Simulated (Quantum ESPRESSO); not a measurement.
KNaMg2F6, space group P4/mmm (No. 123):

```xyz
10
Lattice="4.0076 0.0000 0.0000 0.0000 4.0076 0.0000 0.0000 0.0000 7.9949" Properties=species:S:1:pos:R:3 pbc="T T T"
K      2.0038     2.0038     3.9974
Na     2.0038     2.0038     0.0000
Mg     0.0000     0.0000     1.9718
Mg     0.0000     0.0000     6.0231
F      2.0038     0.0000     1.9469
F      2.0038     0.0000     6.0480
F      0.0000     2.0038     1.9469
F      0.0000     2.0038     6.0480
F      0.0000     0.0000     0.0000
F      0.0000     0.0000     3.9974
```
Geometry: a computed entry of the Materials Project; it was not checked against measured cells. It is KNaMg2F6 in P4/mmm; whether this form has been observed was not checked. Stability against distortions was not tested.

```
site  Wyckoff letter  site symmetry
----  --------------  -------------
K                  d          4/mmm
Na                 c          4/mmm
Mg                 g            4mm
F1                 i            2mm
F2                 a          4/mmm
F3                 b          4/mmm
```

Cores are frozen. Against all-electron runs on small test molecules, this scheme's |Vzz| missed by −6 to +4 % (−29 % in KF) on F.

Where does symmetry force the field gradient to vanish or to be axial, and what does a PBE PAW density (pw.x of a modified build of Quantum ESPRESSO, JTH datasets) with the all-electron reconstruction of Petrilli and co-workers give?


| site | by symmetry | Vzz (a.u.) | η_Q |
|---|---|---|---|
| K | axial, η = 0 (an axis of order 3 or more) | under 0.02 | – |
| Na | axial, η = 0 (an axis of order 3 or more) | under 0.02 | – |
| Mg | axial, η = 0 (an axis of order 3 or more) | under 0.02 | – |
| F1 | η is free | 0.428 | 0.02 |
| F2 | axial, η = 0 (an axis of order 3 or more) | 0.382 | 0.00 |
| F3 | axial, η = 0 (an axis of order 3 or more) | 0.484 | 0.00 |
